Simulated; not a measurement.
**Property card for two-dimensional Co**

Co:
```xyz
1
Lattice="2.3514 0.0000 0.0000 -1.1757 2.0364 0.0000 0.0000 0.0000 26.0000" Properties=species:S:1:pos:R:3 pbc="T T F"
Co     0.0000     0.0000    13.0000
```
The run is spin-polarised; directions of the spins, atom by atom: ↑.
Free-standing layer in the xy plane with vacuum along z and no interaction between images.

Method: PBE in a plane-wave PAW code. Lattice and atoms are relaxed at this level; other levels are named.

### Structure

```yaml
In-plane lattice: a = 2.351 Å
distance_between_the_outermost_nuclei: 0.00 Å
```

### Electronic structure

```yaml
electronic_character: metallic
work_function: 5.17 eV
```

### Magnetism

```yaml
magnetic_order: ferromagnetic
net_moment: 1.86 μB per atom
```

Space group P6/mmm (flat triangular-type). The layer was typed in or built on a layer type; whether it exists free-standing was not checked. It is flat by the symmetry kept. The PBE relaxation kept the symmetry of its start; its stability against distortions is not shown here. Magnetic state: ferromagnetic, chosen from 2 collinear starts compared on coarse meshes (ties went to the first, and starts can fall back to one state), not a proven ground state.

Potentials: the later of the program's two PAW sets.
